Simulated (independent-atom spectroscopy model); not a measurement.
Simulated ion backscattering from a thin film (Rutherford cross sections with L'Ecuyer screening, mean atomic weights, no energy loss or resonances); ideal resolution, and atoms about as light as the ion give no peak. Conditions: 2 MeV ⁷Li ions, scattering angle 150°.

Q: Which composition gives this spectrum?

```tsv
energy (keV)	relative intensity
1500	8.8
1749	100.0
```

In this model the signal per atom, relative to the largest, is 0.265 for the peak at 1500, 1.00 for the peak at 1749.

A. Zr₂Pt
B. ZrPt₃
C. ZrPt₈
D. Zr₅Pt₃

A: B. Assignments: 1500 Zr, 1749 Pt. Intensity over signal per atom gives Zr 8.8/0.265 ≈ 33, Pt 100.0/1.00 ≈ 100, in the ratio 1 : 3.
